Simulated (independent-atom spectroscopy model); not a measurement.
Electron backscattering and penetration of K₂YCuCl₆

Material: K₂YCuCl₆, density 2.656 g/cm³ (from a DFT-relaxed cell). Monte Carlo simulation with 6000 electron tracks, free-atom Dirac elastic cross sections and the Joy-Luo stopping power; no straggling, secondaries or channelling.

Beam tilt 45° from the normal.

```
beam (keV)  backscatter coefficient  mean exit energy / beam energy  depth holding 99 % of tracks (nm)  median deposition depth (nm)  radius holding 90 % of exits (nm)
         7                     0.36                            0.71                                540                           160                                340
        10                     0.36                            0.71                               1000                           290                                640
        20                     0.37                            0.72                               3200                           930                               2000
```

Run: 1.3 s of CPU time on 1 thread of Intel(R) Xeon(R) Processor @ 2.60GHz (shared host), peak memory 0.87 GiB.
